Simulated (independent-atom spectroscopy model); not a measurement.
## Electron backscattering and penetration of In

Material: In, density 7.31 g/cm³ (nominal value). Monte Carlo simulation with 6000 electron tracks, free-atom Dirac elastic cross sections and the Joy-Luo stopping power; no straggling, secondaries or channelling.

Input settings:

```yaml
task: "sem"
elements: ["In"]
counts: [1]
density: 7.31   # g/cm^3
beam_energy: [2, 7, 20]   # keV
tilt: 0   # deg
```

Beam tilt 0° from the normal.

```
beam (keV)  backscatter coefficient  mean exit energy / beam energy  depth holding 99 % of tracks (nm)  median deposition depth (nm)  radius holding 90 % of exits (nm)
         2                     0.38                            0.73                                 44                            12                                 18
         7                     0.40                            0.73                                250                            73                                130
        20                     0.39                            0.74                               1300                           380                                710
```

Run: 1.0 s of CPU time on 1 thread of Intel(R) Xeon(R) Processor @ 2.60GHz (shared host), peak memory 0.87 GiB.
